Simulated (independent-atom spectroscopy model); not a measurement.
## X-ray fluorescence of Y₄S₃N₂

Material: Y₄S₃N₂, density 4.168 g/cm³ (from a DFT-relaxed cell). Calculated with the Sherman equation for a thick sample under monochromatic light: primary fluorescence only, ideal detector. Only a fixed set of main lines is modelled (Kα, Kβ; from Sc Lℓ, Lη, Lα, Lβ1-4,6,15, Lγ1-3; from Gd Mα and Mβ, which are rough), and Siegbahn partners within 80 eV are merged at their weighted mean. Lines under 1 keV or 0.3 % are left out.

Conditions: 8.048 keV photons, incidence 45°, take-off 45° from the surface.

```
energy (keV)  assignment  relative intensity  depth (μm)
       1.686        Y Lℓ                 2.9         1.5
       1.762        Y Lη                 1.3         1.7
       1.922     Y Lα1,2               100.0         2.0
       1.996       Y Lβ1                51.5         2.2
       2.035       Y Lβ6                0.69         2.3
       2.068     Y Lβ3,4                13.4         2.4
       2.078    Y Lβ2,15                0.60         2.4
       2.307     S Kα1,2                37.6        0.76
       2.347     Y Lγ2,3                0.61        0.79
       2.464     S Kβ1,3                 2.4        0.78
```

The depth is the 1/e sampling depth of each line in this geometry.

Question: How do the shares of the listed intensity compare with the atomic fractions?

Answer: Y: 81.1 % of the intensity, 44.4 % of the atoms; S: 18.9 % of the intensity, 33.3 % of the atoms. Excitation, fluorescence yield and absorption in the matrix differ from line to line. No peak is listed for N (not excited, outside the range or under the cut).
